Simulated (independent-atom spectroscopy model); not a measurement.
**SmPd: ion backscattering**

Material: SmPd, density 9.096 g/cm³ (from a DFT-relaxed cell). Calculated for a thin film: kinematic factor at the mean atomic weight, Rutherford cross section in the laboratory frame with L'Ecuyer screening, area = atoms × cross section. Energy loss, isotope splitting and nuclear resonances are left out, resolution is ideal, and atoms about as light as the ion give no peak.

Input settings:

```yaml
task: "rbs"
elements: ["Sm", "Pd"]
counts: [1, 1]
density: 9.096   # g/cm^3
ion: "Li"
ion_energy: 2.0   # MeV
scattering_angle: 165   # deg
```

Conditions: 2 MeV ⁷Li ions, scattering angle 165°.

```
energy (keV)  assignment  relative intensity  kinematic factor  cross section (b/sr)
        1543          Pd                55.1            0.7714                  6.25
        1665          Sm               100.0            0.8323                  11.3
```

Q: How do the shares of the listed intensity compare with the atomic fractions?

A: Sm: 64.5 % of the intensity, 50.0 % of the atoms; Pd: 35.5 % of the intensity, 50.0 % of the atoms. The Rutherford cross section grows roughly as Z².
